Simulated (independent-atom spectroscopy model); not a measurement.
## Electron backscattering and penetration of Al₂CdBr₈

Material: Al₂CdBr₈, density 3.665 g/cm³ (from a DFT-relaxed cell). Monte Carlo simulation with 6000 electron tracks, free-atom Dirac elastic cross sections and the Joy-Luo stopping power; no straggling, secondaries or channelling.

Input settings:

```yaml
task: "sem"
elements: ["Al", "Cd", "Br"]
counts: [2, 1, 8]
density: 3.665   # g/cm^3
beam_energy: [2, 15, 20]   # keV
tilt: 45   # deg
```

Beam tilt 45° from the normal.

```
beam (keV)  backscatter coefficient  mean exit energy / beam energy  depth holding 99 % of tracks (nm)  median deposition depth (nm)  radius holding 90 % of exits (nm)
         2                     0.42                            0.71                                 70                            18                                 38
        15                     0.44                            0.74                               1500                           420                                890
        20                     0.43                            0.75                               2400                           680                               1400
```

Run: 0.93 s of CPU time on 1 thread of Intel(R) Xeon(R) Processor @ 2.60GHz (shared host), peak memory 0.87 GiB.
